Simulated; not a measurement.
Polymorphs of TaTe, each relaxed with plane-wave PAW PBEsol:

A: Cmcm
a = 3.5593 Å, b = 10.0668 Å, c = 4.6899 Å, α = 90.00°, β = 90.00°, γ = 90.00°

```
atom  site  symmetry       x       y       z
----  ----  --------  ------  ------  ------
Te      4c       m2m  0.0000  0.3625  0.2500
Ta      4c       m2m  0.0000  0.0787  0.2500
```

B: CsCl type (Pm-3m)
a = 3.3780 Å, b = 3.3780 Å, c = 3.3780 Å, α = 90.00°, β = 90.00°, γ = 90.00°

| atom | site | symmetry | x | y | z |
|---|---|---|---|---|---|
| Ta | 1a | m-3m | 0.0000 | 0.0000 | 0.0000 |
| Te | 1b | m-3m | 0.5000 | 0.5000 | 0.5000 |

Q: Put the candidates in order of energy per atom at 0 K, lowest first, for PBEsol.

A: A (+0 meV/atom), B (+60 meV/atom)

Typed or built starts, not in the databases checked: A; B. All cells were relaxed under the symmetry of their starts (and spin orders); stability against distortions was not tested throughout. Named crystals with no word on spin ran without spin polarisation. Scalar-relativistic: spin–orbit coupling is off unless named, which matters more the heavier the elements.

Energies hold the estimated change up to a 700 eV cutoff; steps of a few meV lie near the error of the meshes.

Potentials: the earlier of the program's two PAW sets. The files were generated under PBE; for other functionals the program regenerates the frozen cores, and for LDA and PBEsol the local potential too.
